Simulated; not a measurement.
CdSe (wurtzite, space group No. 186) at seven volumes, DFT-r²SCAN with PAW potentials, shape and atoms relaxed at each. One row is withheld.

```json
[
 {"V (Å³/atom)": "26.268", "P (GPa)": "?", "gap on the k-mesh (eV)": "?"},
 {"V (Å³/atom)": "27.134", "P (GPa)": "3.66", "gap on the k-mesh (eV)": "1.25"},
 {"V (Å³/atom)": "28.000", "P (GPa)": "1.68", "gap on the k-mesh (eV)": "1.18"},
 {"V (Å³/atom)": "28.865", "P (GPa)": "0.00", "gap on the k-mesh (eV)": "1.10"},
 {"V (Å³/atom)": "29.731", "P (GPa)": "-1.42", "gap on the k-mesh (eV)": "1.03"},
 {"V (Å³/atom)": "30.597", "P (GPa)": "-2.62", "gap on the k-mesh (eV)": "0.97"},
 {"V (Å³/atom)": "31.463", "P (GPa)": "-3.64", "gap on the k-mesh (eV)": "0.90"}
]
```

Problem. Fit the shown pressures and predict the withheld one.

Solution. P = (3/2)B₀(x^(7/2) − x^(5/2))[1 + (3/4)(B′ − 4)(x − 1)] with x = (V₀/V)^(2/3). Least squares on the six rows gives V₀ = 28.866 Å³/atom, B₀ = 51.4 GPa, B′ = 4.55. At V = 26.268, x = 1.0649 and P = 6.01 GPa. The run itself gave 6.00 GPa.

Problem. Do the same for the gap.

Solution. A parabola in y = ln(V/V₀) gives E_g = 1.10 + (-2.4)y + (0)y² eV; at y = -0.0943 that is 1.33 eV. The run gave 1.32 eV.

Space group P6_3mc (wurtzite). The cell was relaxed with r²SCAN under the symmetry of its start. Scalar-relativistic: spin–orbit coupling is off unless named, which matters more the heavier the elements.

Potentials: the later of the program's two PAW sets.
